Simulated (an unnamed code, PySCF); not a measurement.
A molecule has these computed properties:

| Item | Result |
|---|---|
| dipole moment (r2SCAN/def2-TZVPD, PySCF; gas phase, geometry TPSSh-D3(BJ)/def2-TZVP) | 3.63 D |
| highest occupied level (PBE0/def2-TZVPD, PySCF; gas phase, geometry B3LYP-D3(BJ)/def2-TZVP) | -8.83 eV |
| orbital gap (r2SCAN/def2-TZVPD, PySCF; gas phase, geometry TPSSh-D3(BJ)/def2-TZVP) | 4.43 eV |
| atomisation energy (CCSD(T)/CBS(def2-TZVPP,def2-QZVPP) + [CCSDT(Q) - CCSD(T)]/def2-TZVPP + [CCSDTQ - CCSDT(Q)]/def2-SVP, the unnamed code; electronic, to ground-state atoms. No spin-orbit coupling) | 245.3 kcal/mol |
| dipole moment (PBE0/def2-TZVPD, PySCF; gas phase, geometry B3LYP-D3(BJ)/def2-TZVP) | 3.85 D |
| vertical ionisation energy (to the doublet) (RI-MP2/CBS(def2-TZVPPD,def2-QZVPPD)+[CCSD(T)-MP2]/def2-TZVPPD, the unnamed code; geometry B3LYP-D3(BJ)/def2-TZVP (unnamed code). Frozen core, no spin-orbit coupling) | 11.23 eV |
| orbital gap (PBE0/def2-TZVPD, PySCF; gas phase, geometry B3LYP-D3(BJ)/def2-TZVP) | 5.94 eV |
| mean static polarisability (PBE/def2-TZVPD, PySCF; gas phase, geometry B3LYP-D3(BJ)/def2-TZVP) | 39.7 bohr³ |
| dipole moment (PBE/def2-TZVPD, PySCF; gas phase, geometry B3LYP-D3(BJ)/def2-TZVP) | 3.66 D |

Q: Identify it.
A. F2Sn (SMILES [F][Sn][F])
B. F2Ge (SMILES [F][Ge][F])
C. H2Sn (SMILES [SnH2])
D. H4Sn (SMILES [SnH4])

A: A, F2Sn (SMILES [F][Sn][F]). The others differ: H4Sn (SMILES [SnH4]) has dipole moment 0.00 D (PBE/def2-TZVPD, PySCF; gas phase, geometry PBE0-D3(BJ)/def2-TZVPD) and mean static polarisability 46.4 bohr³ (PBE/def2-TZVPD, PySCF; gas phase, geometry PBE0-D3(BJ)/def2-TZVPD); H2Sn (SMILES [SnH2]) has dipole moment 0.76 D (r2SCAN/def2-TZVPD, PySCF; gas phase, geometry B3LYP-D3(BJ)/def2-TZVPD) and dipole moment 0.82 D (PBE/def2-TZVPD, PySCF; gas phase, geometry B3LYP-D3(BJ)/def2-TZVPD); F2Ge (SMILES [F][Ge][F]) has dipole moment 2.45 D (PBE/def2-TZVPD, PySCF) and mean static polarisability 31.8 bohr³ (PBE/def2-TZVPD, PySCF).

The unnamed code is an electronic-structure program.
